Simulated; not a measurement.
Consider the following.

SiW3:
```cif
data_SiW3
_chemical_formula_sum 'Si1 W3'
_space_group_name_H-M_alt 'P 1'
_space_group_IT_number 1
_cell_length_a 4.37476
_cell_length_b 4.37476
_cell_length_c 4.37476
_cell_angle_alpha 60.000
_cell_angle_beta 60.000
_cell_angle_gamma 60.000
loop_
_space_group_symop_operation_xyz
  'x, y, z'
loop_
_atom_site_label
_atom_site_type_symbol
_atom_site_fract_x
_atom_site_fract_y
_atom_site_fract_z
_atom_site_occupancy
Si1 Si 0.00000 0.00000 0.00000 1
W1 W 0.50000 0.50000 0.50000 1
W2 W 0.25000 0.25000 0.25000 1
W3 W 0.75000 0.75000 0.75000 1
```

This is the PBEsol-relaxed structure.

Problem. All from PBEsol in a plane-wave PAW code, unless another level is named. Give the electronic character.

Solution. metallic (no gap).

Problem. What about the density of states at the Fermi level?

Solution. 0.52 states/eV per atom (mean over ±0.08 eV).

Problem. Predict the formation energy from the elements (no fitted shifts).

Solution. 0.14 eV/atom.

Problem. Predict the gap with spin–orbit coupling.

Solution. none (metallic).

Space group Fm-3m. A made-up cell: these elements were put on the sites of a structure type; neither database checked (COD, Materials Project) lists it. Its standing as an ambient phase is unchecked. Symmetry was held in the PBEsol relaxation; its stability against distortions is not shown here. The run is not spin-polarised. The references are the lowest solids computed at this level, not always the standard phases. Scalar-relativistic: spin–orbit coupling is off unless named, which matters more the heavier the elements.

Potentials: the earlier of the program's two PAW sets. The files were generated under PBE; for other functionals the program regenerates the frozen cores, and for LDA and PBEsol the local potential too.
